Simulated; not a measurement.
# Relaxation of Al$_{6}$CuAu

Method: DFT PBEsol, scalar-relativistic, plane waves, PAW. (420 eV cutoff, 6×6×6 k-mesh, Gaussian smearing of 0.10 eV, no spin polarisation)

What was changed: 2 of 4 Cu sites taken by Au, cell and atoms relaxed.

Spin–orbit coupling is left out, which can shift energies with elements as heavy as these.

Command:

```bash
dft run input.yaml --threads 2 --pin off --max-ram 5120MiB --backend cpu --events-out ev --progress --plain --runs-dir out
```

Input:

```yaml
crystal:
  lattice:
    - [0.0, -5.6707409145, 0.0]
    - [-5.6707409145, 0.0, 0.0]
    - [0.0, 0.0, -7.7013465641]
  atoms:
    - { symbol: Al, position: [0.0, 0.5, 0.5] }
    - { symbol: Al, position: [0.5, 0.5, 0.5] }
    - { symbol: Al, position: [0.0, 1.0, 0.5] }
    - { symbol: Al, position: [0.5, 1.0, 0.5] }
    - { symbol: Al, position: [0.25, 0.25, 0.7697512472] }
    - { symbol: Al, position: [0.75, 0.25, 0.7697512472] }
    - { symbol: Al, position: [0.25, 0.75, 0.7697512472] }
    - { symbol: Al, position: [0.75, 0.75, 0.7697512472] }
    - { symbol: Al, position: [0.25, 0.25, 0.2302487528] }
    - { symbol: Al, position: [0.75, 0.25, 0.2302487528] }
    - { symbol: Al, position: [0.25, 0.75, 0.2302487528] }
    - { symbol: Al, position: [0.75, 0.75, 0.2302487528] }
    - { symbol: Cu, position: [0.5, 0.0, 0.0] }
    - { symbol: Au, position: [1.0, 0.0, 0.0] }
    - { symbol: Cu, position: [0.5, 0.5, 0.0] }
    - { symbol: Au, position: [1.0, 0.5, 0.0] }
basis:
  ecutwfc: 420
kpoints:
  mp_grid: { grid: [6, 6, 6] }
hamiltonian:
  xc: pbesol
scf:
  occupations: { method: gaussian, width: 0.1 }
output:
  forces: true
  stress: true
  eigenvalues: true
  write_density: true
  write_potential: true
  elf: true
  volumetric_format: npy
relax:
  adjacent_minimum: "off"
  f_tol: 0.015
  max_steps: 60
  cell: { stress_tol: 0.15 }
```

F is the free energy. Steps run on the plane waves of an earlier cell, but the last one, and at times one on the way, on a freshly chosen basis, so a repeated geometry can differ a little in energy.

Steps:

| step | F − F(1) (eV) | largest force component (eV/Å) | V (Å³/atom) | P (GPa) |
| --- | --- | --- | --- | --- |
| 1 | 0.0000 | 0.524 | 15.478 | 0.80 |
| 2 | -0.1245 | 0.090 | 15.551 | -0.39 |
| 3 | -0.1328 | 0.017 | 15.537 | -0.14 |
| 4 | -0.1335 | 0.001 | 15.518 | 0.02 |
| 5 | -0.1339 | 0.001 | 15.518 | 0.02 |

Relaxed structure:

```yaml
crystal:
  lattice:
    - [0.00000, -5.64688, 0.00000]
    - [-5.73232, 0.00000, 0.00000]
    - [0.00000, 0.00000, -7.67032]
  atoms:
    - { symbol: Al, position: [0.00000, 0.50000, 0.50000] }
    - { symbol: Al, position: [0.50000, 0.50000, 0.50000] }
    - { symbol: Al, position: [0.00000, 0.00000, 0.50000] }
    - { symbol: Al, position: [0.50000, 0.00000, 0.50000] }
    - { symbol: Al, position: [0.25927, 0.25000, 0.76848] }
    - { symbol: Al, position: [0.74073, 0.25000, 0.76848] }
    - { symbol: Al, position: [0.25927, 0.75000, 0.76848] }
    - { symbol: Al, position: [0.74073, 0.75000, 0.76848] }
    - { symbol: Al, position: [0.25927, 0.25000, 0.23152] }
    - { symbol: Al, position: [0.74073, 0.25000, 0.23152] }
    - { symbol: Al, position: [0.25927, 0.75000, 0.23152] }
    - { symbol: Al, position: [0.74073, 0.75000, 0.23152] }
    - { symbol: Cu, position: [0.50000, 0.00000, 0.00000] }
    - { symbol: Au, position: [0.00000, 0.00000, 0.00000] }
    - { symbol: Cu, position: [0.50000, 0.50000, 0.00000] }
    - { symbol: Au, position: [0.00000, 0.50000, 0.00000] }
```

It takes space group Pmmm (No. 47, orthorhombic). Conventional cell: a = 2.866 Å, b = 5.647 Å, c = 7.670 Å, α = 90.00°, β = 90.00°, γ = 90.00°. Al (site symmetry mmm) is surrounded by 12 Al at 2.82 to 2.90 Å. Al (site symmetry mmm) has 12 Al at 2.82 to 2.87 Å as nearest neighbours. Al (site symmetry m) is surrounded by 2 Cu at 2.66 Å and 2 Au at 2.71 Å and 8 Al at 2.72 to 2.93 Å. Cu (site symmetry mmm) has 8 Al at 2.66 Å and 2 Au at 2.82 Å and 2 Cu at 2.87 Å as nearest neighbours. Around Au (site symmetry mmm) lie 8 Al at 2.71 Å and 2 Cu at 2.82 Å and 2 Au at 2.87 Å.

The run converged. It took 3.9 min on 2 threads of Intel(R) Xeon(R) Platinum 8488C (Sapphire Rapids), with other jobs on the host, peak memory 1.2 GiB.